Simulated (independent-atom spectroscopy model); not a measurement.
# CsW₃Cl₉: ion backscattering

Material: CsW₃Cl₉, density 4.89 g/cm³ (from a DFT-relaxed cell). Simulated ion backscattering from a thin film (Rutherford cross sections with L'Ecuyer screening, mean atomic weights, no energy loss or resonances); ideal resolution, and atoms about as light as the ion give no peak.

Conditions: 0.3 MeV ¹H ions, scattering angle 165°.

```
energy (keV)  assignment  relative intensity  kinematic factor  cross section (b/sr)
       268.3          Cl                16.5            0.8943                  4.27
       291.2          Cs                18.7            0.9706                  43.5
       293.6           W               100.0            0.9787                  77.4
```
